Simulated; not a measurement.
Pb (fcc (Cu type)), relaxed and computed with several functionals (plane waves, PAW). Much of their spread follows the volume that each gives.

```tsv
functional	V (Å³/atom)	B₀ by P(V) fit (GPa)
PBE	32.02	39.6
r²SCAN+D4	30.71	45.9
PBEsol	30.04	?
LDA	29.08	52.6
r²SCAN	31.17	44.0
```

Q: Fit a straight line to ln B₀ against ln V and predict the withheld value.

A: Least squares on the 4 shown rows: ln B₀ = -2.87 × ln V + (13.643), with a scatter of 1 %. For PBEsol this gives 48.3. The run itself gave 47.7, a miss about as large as the scatter.

All cells were relaxed under the symmetry of their starts (and spin orders); stability against distortions was not tested throughout. Scalar-relativistic: spin–orbit coupling is off unless named, which matters more the heavier the elements.

Potentials: the later of the program's two PAW sets.

The program is a plane-wave DFT code.
